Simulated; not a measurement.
An input:

Input:
```yaml
crystal:
  lattice:
    - [3.8500000846, 0.0, 0.0]
    - [-1.9250000423, 3.3341978779, 0.0]
    - [0.0, 0.0, 40.0]
  periodic: [true, true, false]
  atoms:
    - { symbol: H, position: [0.3333333333, 0.6666666667, 0.4159358] }
    - { symbol: Si, position: [0.3333333333, 0.6666666667, 0.4534358] }
    - { symbol: Y, position: [0.0, 0.0, 0.5] }
    - { symbol: Si, position: [0.6666666667, 0.3333333333, 0.5465642] }
    - { symbol: H, position: [0.6666666667, 0.3333333333, 0.5840642] }
kpoints:
  mp_grid: { grid: [12, 12, 1] }
basis: { xc_grid: 2 }
hamiltonian:
  xc: pbe
  pseudopotentials: { kind: paw }
scf:
  occupations: { method: gaussian, width: 0.05 }
relax:
  f_tol: 0.02
  max_steps: 150
  cell: {}
output:
  eigenvalues: true
```

Question: How many symmetry operations and irreducible k-points will the run report?

Answer: 12 operations, 19 of 144 k-points.

Question: With a cutoff of 420 eV, how many plane waves at Γ in the starting cell, before it relaxes?

Answer: 10033.

It took very roughly 2.1 core-minutes on shared server cores.

Space group P-3m1 (H-capped MSi2 (111) trilayer-type). The layer was typed in or built on a layer type; whether it exists free-standing was not checked. The cell was relaxed with PBE under the symmetry of its start; its stability against distortions is not shown here. The run is not spin-polarised.

Potentials: the later of the program's two PAW sets.

The program is a plane-wave DFT code.
